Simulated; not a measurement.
Structure search for Al3Rh2

Method: DFT PBE, scalar-relativistic, plane waves, PAW. Settings: cutoff 420 eV, Γ-centred meshes spaced at most about 0.3 Å⁻¹, and about 0.25 Å⁻¹ or finer for metals (2π included), Gaussian smearing. No spin polarisation.

Formation energies are uncorrected and refer to the elements' standard structures at the same level.

All energies are static (0 K, no zero-point motion). Larger cells and other orderings weren't all tried, so the list isn't exhaustive.

Invented guesses were relaxed alike, and ends that match in structure were merged. ΔE counts from the first row. Coordination counts all near atoms (those within 1.25 times the shortest distance at each site; a plus sign parts nearer from farther groups; a slash parts the counts of unlike sites). The ends were matched against large subsets of the Crystallography Open Database and the Materials Project, so a missing match doesn't prove that a structure is unreported.

```
#         reached from  type and space group  atoms  Å³/atom         coordination  ΔE (meV/atom)  gap on mesh (eV)  in databases
1  Fe3Ge2 type (P-6m2)       P-6m2 (No. 187)      5     15.6  Al 11/3+8, Rh 8/3+6              0              0.00      no match
2          random cell         P4mm (No. 99)      5     17.1      Al 9/10, Rh 5/8             72              0.00      no match
3  Mg3As2 type (Pn-3m)       Pn-3m (No. 224)     10     18.9         Al 4+4, Rh 6            255              0.00      no match
4          random cell      P6/mmm (No. 191)      5     23.6       Al 2/8, Rh 3+6            724              0.00      no match
```

The lowest: Space group P-6m2 (No. 187), hexagonal, a = 4.140 Å, c = 5.262 Å. Al on a site of symmetry 3m is surrounded by 1 Al at 2.52 Å, 6 Rh at 2.70–2.76 Å and 4 Al at 2.75–2.76 Å; Al on a site of symmetry -6m2 is surrounded by 3 Rh at 2.39 Å, 2 Rh at 2.63 Å and 6 Al at 2.76 Å; around Rh on its first site lie 8 Al at 2.63–2.70 Å; Rh on its second site has 3 Al at 2.39 Å and 6 Al at 2.76 Å. Its energy over the elements is −0.48 eV/atom. Whether it is stable depends on the other phases of the system, which aren't compared here. An observed structure of this formula, if there is one, may be missing.

```
CELL_PARAMETERS angstrom
4.13988 0.00000 0.00000
-2.06994 3.58524 0.00000
0.00000 0.00000 5.26244
ATOMIC_POSITIONS crystal
Al 0.00000 0.00000 0.73909
Al 0.00000 0.00000 0.26090
Al 0.66667 0.33333 0.00000
Rh 0.66667 0.33333 0.50000
Rh 0.33333 0.66667 0.00000
```

The second: Space group P4mm (No. 99), tetragonal, a = 3.737 Å, c = 6.116 Å. Around Al on a site of symmetry 4mm lie 1 Rh at 2.43 Å, 4 Rh at 2.66 Å and 4 Al at 2.84 Å; Al on a site of symmetry 2mm has 2 Rh at 2.43 Å, 2 Rh at 2.62 Å, 4 Al at 2.64 Å and 2 Al at 2.84 Å; around Rh on its first site lie 5 Al at 2.43 Å; Rh on its second site is surrounded by 8 Al at 2.62–2.66 Å. Counting all near atoms, the first has Al 11/3+8, Rh 8/3+6 and the second has Al 9/10, Rh 5/8. Cells relaxed within their symmetry can be saddle points. Some types were kept out of the candidates beforehand, so the set may lack a known form.
